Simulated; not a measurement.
**Relaxation of AgSb2**

These are results of an electronic-structure code, DFT PBE, scalar-relativistic, plane waves, PAW, not measurements. Settings: 420 eV cutoff, 10×10×10 k-mesh, Gaussian smearing of 0.10 eV, no spin polarisation.

What was changed in Sb2Au: Au → Ag on all its sites, cell and atoms relaxed.

A cell with an odd number of electrons and no spin polarisation is a metal by construction and may be lower with spin.

Input:

```yaml
crystal:
  lattice:
    - [0.0, 3.4912008015, 3.4912008015]
    - [3.4912008015, 0.0, 3.4912008015]
    - [3.4912008015, 3.4912008015, 0.0]
  atoms:
    - { symbol: Sb, position: [0.25, 0.25, 0.25] }
    - { symbol: Sb, position: [0.75, 0.75, 0.75] }
    - { symbol: Ag, position: [0.0, 0.0, 0.0] }
basis:
  ecutwfc: 420
kpoints:
  mp_grid: { grid: [10, 10, 10] }
hamiltonian:
  xc: pbe
scf:
  occupations: { method: gaussian, width: 0.1 }
output:
  forces: true
  stress: true
  eigenvalues: true
relax:
  adjacent_minimum: "off"
  f_tol: 0.01
  max_steps: 60
  cell: { stress_tol: 0.1 }
```

F is the free energy. Steps run on the plane waves of an earlier cell, but the last one, and at times one on the way, on a freshly chosen basis, so a repeated geometry can differ a little in energy.

Steps:

```csv
step,F − F(1) (eV),largest force component (eV/Å),V (Å³/atom),P (GPa)
1,0.0000,0.000,28.368,-2.37
2,-0.0213,0.000,26.595,1.41
3,-0.0283,0.000,27.230,-0.12
4,-0.0284,0.000,27.181,0.00
5,-0.0275,0.000,27.181,0.00
```

Relaxed structure:

```cif
data_structure
_symmetry_space_group_name_H-M 'P 1'
_symmetry_Int_Tables_number 1
_cell_length_a 4.8674
_cell_length_b 4.8674
_cell_length_c 4.8674
_cell_angle_alpha 60.000
_cell_angle_beta 60.000
_cell_angle_gamma 60.000
_cell_volume 81.54
loop_
_atom_site_label
_atom_site_type_symbol
_atom_site_fract_x
_atom_site_fract_y
_atom_site_fract_z
_atom_site_occupancy
Sb1 Sb 0.25000 0.25000 0.25000 1
Sb2 Sb 0.75000 0.75000 0.75000 1
Ag1 Ag 0.00000 0.00000 0.00000 1
```

It takes space group Fm-3m (No. 225, cubic). Conventional cell: a = 6.884 Å, b = 6.884 Å, c = 6.884 Å, α = 90.00°, β = 90.00°, γ = 90.00°. Sb (site symmetry -43m) has 4 Ag at 2.98 Å as nearest neighbours. Ag (site symmetry m-3m) is surrounded by 8 Sb at 2.98 Å.

The run converged. The run took of the order of 15 core-seconds.